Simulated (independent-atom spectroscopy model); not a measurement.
Calculated: angle-resolved photoelectron peak ratio of a uniform film on a substrate, with effective attenuation lengths from TPP-2M inelastic mean free paths (nominal band gaps) corrected for elastic scattering by the single-scattering albedo, Dirac-Hartree-Slater cross sections, magic-angle geometry in the dipole approximation. Angles are from the surface normal. Film VO₂ (4.33 g/cm³) on SrTiO₃ (5.12 g/cm³), photon energy 1486.7 eV, peaks V 2p3/2 (film) and Ti 2p3/2 (substrate).

Attenuation lengths: 1.74 nm for the film peak in the film, 1.83 nm for the substrate peak in the film and 1.69 nm in the substrate.

**Question.** The model is R = R∞·[1 − exp(−d/(L_f cos θ))]/exp(−d/(L_s cos θ)), with L_f and L_s the lengths of the film and substrate peaks in the film, and R∞ = 2.340 the ratio of the two bulk signals. How thick is the film?

```tsv
emission angle (°)	film/substrate ratio
0	8.68
10	8.94
20	9.81
30	11.6
40	15.2
45	18.4
50	23.4
55	31.9
```

**Answer.** d = 2.8 nm. At normal emission 1 − exp(−d/L_f) = 0.800 and exp(−d/L_s) = 0.216, which gives R ≈ 8.68.
